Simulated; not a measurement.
Data:

ZnS:
```
CELL_PARAMETERS angstrom
      0.00000     2.53112     2.53112
      2.53112     0.00000     2.53112
      2.53112     2.53112     0.00000
ATOMIC_POSITIONS crystal
  S  0.00000 0.00000 0.00000
  Zn 0.50000 0.50000 0.50000
```

This is the r²SCAN-relaxed structure.

Problem. All from DFT-r²SCAN with PAW potentials, unless another level is named. Give the electron effective mass.

Solution. 0.16, 0.16, 0.46 mₑ (principal values).

Problem. And the formation energy from the elements (no fitted shifts)?

Solution. -0.67 eV/atom.

Problem. Give the band gap.

Solution. 0.13 eV (indirect).

Problem. Give the conduction-band minimum.

Solution. at X (3 equivalent valleys).

Problem. Next, the weight of the valence-edge state by species (Voronoi cells)?

Solution. S 83 %, Zn 17 %.

Problem. And the valence-band maximum?

Solution. on the K–Γ line, 50 % of the way from K.

Space group Fm-3m (rock salt). This is a known high-pressure phase of the composition, computed here at zero pressure and temperature. The cell was relaxed with r²SCAN under the symmetry of its start; whether a distortion lowers the energy is not shown. The references are the lowest solids computed at this level, not always the standard phases.

Potentials: the later of the program's two PAW sets.
